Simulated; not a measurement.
CdTe:
```
CELL_PARAMETERS angstrom
      0.00000     3.06189     3.06189
      3.06189     0.00000     3.06189
      3.06189     3.06189     0.00000
ATOMIC_POSITIONS crystal
  Cd 0.00000 0.00000 0.00000
  Te 0.50000 0.50000 0.50000
```

Relaxed with PBE. Special points in fractions of this cell's reciprocal vectors: Γ (0.000, 0.000, 0.000); X (0.500, 0.000, 0.500); U (0.625, 0.250, 0.625); K (0.375, 0.375, 0.750); L (0.500, 0.500, 0.500); W (0.500, 0.250, 0.750).

**Question.** List the band energies nearest the Fermi level at these points for plane-wave PAW PBE with spin–orbit coupling.

**Answer.** In eV from the Fermi level; about four levels below and three above (degenerate sets whole), none deeper than 8.9 eV; points with the same levels are listed once.

```
k                    below                          above
-  -----------------------  -----------------------------
Γ  -0.20 -0.20 -0.20 -0.20  0.26 0.26 7.10 7.10 7.10 7.10
X  -1.84 -1.84 -1.29 -1.29            4.27 4.27 8.68 8.68
U  -3.55 -3.55 -1.47 -1.47            0.69 0.69 5.44 5.44
L  -5.14 -5.14 -0.39 -0.39            0.19 0.19 2.68 2.68
W  -3.20 -3.20 -3.07 -3.07            2.26 2.26 4.68 4.68
```

Space group Fm-3m (rock salt). This is a known high-pressure phase of the composition, computed here at zero pressure and temperature. The PBE relaxation kept the symmetry of its start; its stability against distortions is not shown here.

Potentials: the earlier of the program's two PAW sets.
